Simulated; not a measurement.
Fields on a plane of ZnCu2GeS4 (kesterite type, space group I-4)

```xyz
8
Lattice="-2.6533 2.6533 5.2637 2.6533 -2.6533 5.2637 2.6533 2.6533 -5.2637" Properties=species:S:1:pos:R:3 pbc="T T T"
Cu     0.0000     0.0000     0.0000
Cu     0.0000     2.6533     2.6318
Zn     2.6533     0.0000     2.6318
Ge     0.0000     0.0000     5.2637
S      1.2858     1.3264     3.9698
S      1.3675     1.3269    -1.2939
S      1.3264    -1.2858     6.5576
S      1.3269     3.9391     1.2939
```

The slice is a (001) plane (indices of the conventional cell) through the point (0.000, 0.000, 0.000) (fractional), spanned by u = [101] and v = [011] in vectors of this cell: u (5.31 Å) and v (5.31 Å, at 90° to u). It covers one period; positions are fractions (u, v).

Atoms on it: Cu at (0.00, 0.00); Ge at (0.50, 0.50).

Calculation: r2SCAN (plane waves to 500 eV, PAW, scalar-relativistic). k mesh 9×9×9. Near the nuclei the fields are pseudised (PAW); where an atom keeps semicore shells as valence, they peak there. ZnCu2GeS4 is run without spin polarisation. ZnCu2GeS4 was placed on the kesterite prototype, so its cell and cation order are a model, not taken from a measured structure. ZnCu2GeS4 was relaxed with its symmetry unable to fall.

```
|xxxxx =#%@@@@@@@@@@@%#= xxxx|
|xxxxx.+#%@@@@@@@@@@@%#+.xxxx|
|xxxx -*#%%@@@@@@@@@%%#*- xxx|
|xxx :+*##%%%%%%%%%%%%#*+: xx|
|  .-+**#######%%%%#####*+-. |
|==+**#***********###******+=|
|######***+++=====++****#####|
|%%%%%#**+=-:.   .:==+**##%%%|
|@@@%%##*=-.       .-=+*#%%@@|
|@@@@%##+=.  xxxxx  .-+*#%@@@|
|@@@@%%#+:  xxxxxxx  :+*#%@@@|
|@@@@%%*=. xxxxxxxxx .=*#%@@@|
|@@@@%%*=  xxxxxxxxx  =*#%@@@|
|@@@@%%*=  xxxxxxxxx  =*%%@@@|
|@@@@%#*=  xxxxxxxxx  =*%%@@@|
|@@@@%#*=. xxxxxxxxx .=*%%@@@|
|@@@@%#*+:  xxxxxxx  :+#%%@@@|
|@@@@%#*+-.  xxxxx  .=+##%@@@|
|@@@%%#*+=-.       .-=*##%%@@|
|%%%%##**+==:.   .:-=+**#%%%%|
|######****++=====+++***#####|
|==+******###***********#**+=|
|  .-+*#####%%%%#######**+-. |
|xxx :+*#%%%%%%%%%%%%##*+: xx|
|xxxx -*#%%@@@@@@@@@%%#*- xxx|
|xxxxx.+#%@@@@@@@@@@@%#+.xxxx|
|xxxxx =#%@@@@@@@@@@@%#= xxxx|
|xxxxx =#%@@@@@@@@@@@%#= xxxx|
```
Scale: ten equal steps from 0.00 (start of ' ') to 8.26 (end of '@'), in the order ' .:-=+*#%@'. Values: electrostatic potential energy of an electron, from the cell's mean, in eV. The map has 28 points along u (one character each, u = 0 at the left) and 28 along v (v = 0 in the bottom row). Points within 0.9 Å of a nucleus are blanked (x), as the pseudised field means little there. Values under 0 eV are set to 0. The zero, the cell's mean, hangs on the PAW cores.

| v \ u | 0.00 | 0.11 | 0.21 | 0.32 | 0.43 | 0.54 | 0.64 | 0.75 | 0.86 | 0.96 |
|---|---|---|---|---|---|---|---|---|---|---|
| 0.96 | 0.001 | 0.026 | 0.002 | 0.001 | 0.000 | 0.000 | 0.001 | 0.001 | 0.028 | 0.019 |
| 0.86 | 0.008 | 0.029 | 0.003 | 0.002 | 0.001 | 0.002 | 0.004 | 0.004 | 0.013 | 0.012 |
| 0.75 | 0.001 | 0.003 | 0.006 | 0.005 | 0.002 | 0.003 | 0.006 | 0.006 | 0.003 | 0.001 |
| 0.64 | 0.001 | 0.003 | 0.006 | 0.005 | 0.003 | 0.003 | 0.005 | 0.004 | 0.002 | 0.000 |
| 0.54 | 0.000 | 0.001 | 0.002 | 0.003 | 0.002 | 0.001 | 0.003 | 0.002 | 0.001 | 0.000 |
| 0.43 | 0.000 | 0.001 | 0.002 | 0.003 | 0.002 | 0.002 | 0.004 | 0.004 | 0.002 | 0.001 |
| 0.32 | 0.001 | 0.001 | 0.004 | 0.006 | 0.004 | 0.003 | 0.004 | 0.007 | 0.004 | 0.001 |
| 0.21 | 0.002 | 0.003 | 0.005 | 0.007 | 0.003 | 0.001 | 0.003 | 0.005 | 0.004 | 0.003 |
| 0.11 | 0.010 | 0.059 | 0.004 | 0.003 | 0.002 | 0.001 | 0.001 | 0.002 | 0.025 | 0.053 |
| 0.00 | 0.000 | 0.010 | 0.002 | 0.001 | 0.000 | 0.000 | 0.001 | 0.001 | 0.008 | 0.001 |

Values: density of the highest valence band (whole band, smooth part) in e/Å³. 

- Element round which the density of the highest valence band (whole band, smooth part) is largest on this plane: Cu
- Element round which the density of the lowest conduction band (whole band as if filled, smooth part) is largest on this plane: Ge
